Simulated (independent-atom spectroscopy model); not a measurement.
## CeB₂C₂: neutron scattering length density

Material: CeB₂C₂, density 5.501 g/cm³ (from a cell in the Crystallography Open Database). Computed from tabulated neutron scattering lengths and cross sections; absorption goes as the wavelength, and magnetic scattering is left out.

Input settings:

```yaml
task: "neutron"
elements: ["Ce", "B", "C"]
counts: [1, 2, 2]
density: 5.501   # g/cm^3
wavelength: 10.0   # A
hydrogen: "none present"
```

Wavelength 10 Å.

| Item | Value |
| --- | --- |
| Scattering length density | 5.12 × 10⁻⁶ Å⁻² |
| Absorption coefficient | 152 cm⁻¹ |
| Incoherent coefficient | 0.0607 cm⁻¹ |
| N × coherent cross section (no crystal structure) | 0.377 cm⁻¹ |
| 1/e length, absorption and incoherent | 0.0657 mm |
| X-ray scattering length density at Cu Kα (rₑNΣf₁, Henke) | 39.3 × 10⁻⁶ Å⁻² |
